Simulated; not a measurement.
Property card for AlN

AlN:
```cif
data_AlN
_chemical_formula_sum 'Al1 N1'
_space_group_name_H-M_alt 'P 1'
_space_group_IT_number 1
_cell_length_a 2.59357
_cell_length_b 2.59357
_cell_length_c 2.59357
_cell_angle_alpha 90.000
_cell_angle_beta 90.000
_cell_angle_gamma 90.000
loop_
_space_group_symop_operation_xyz
  'x, y, z'
loop_
_atom_site_label
_atom_site_type_symbol
_atom_site_fract_x
_atom_site_fract_y
_atom_site_fract_z
_atom_site_occupancy
Al1 Al 0.00000 0.00000 0.00000 1
N1 N 0.50000 0.50000 0.50000 1
```

Space group Pm-3m (No. 221), CsCl type; conventional cell a = b = c = 2.594 Å, α = β = γ = 90.00°.

Method: DFT-PBEsol with PAW potentials. The cell and atoms are relaxed at this level. Other levels are named where they apply.

**Cell and energy**

Volume per atom: 8.72 Å³
Density: 3.90 g/cm³
Formation energy from the elements (no fitted shifts): 0.20 eV/atom

**Electronic structure**

- Electronic character = metallic (no gap)
- Density of states at the Fermi level = 0.25 states/eV per atom (mean over ±0.08 eV)

**Mechanics**

- Bulk modulus (Birch–Murnaghan fit): 203 GPa
- Pressure derivative B′: 4.2
- Elastic constants (relaxed ions, GPa): C11 = 654, C12 = -21.7, C44 = -134
- Mechanical stability: unstable (C has a negative eigenvalue)

**Phonons**

- Zone-centre stability = unstable, softest mode 264i cm⁻¹

The cell is a constructed one: a structure type filled with these elements; neither database checked (COD, Materials Project) lists it. It is not the phase usual at ambient conditions (space group No. 186, 216). Symmetry was held in the PBEsol relaxation. As this level gives no gap, shear constants depend on the k-mesh and smearing (Fermi–Dirac, 0.1 eV here). As this level gives no gap, phonon frequencies hold no LO–TO term and depend on the k-mesh and smearing (Fermi–Dirac, 0.1 eV here). The references are the lowest solids computed at this level, not always the standard phases (solids in place of the gases).

Potentials: the later of the program's two PAW sets.
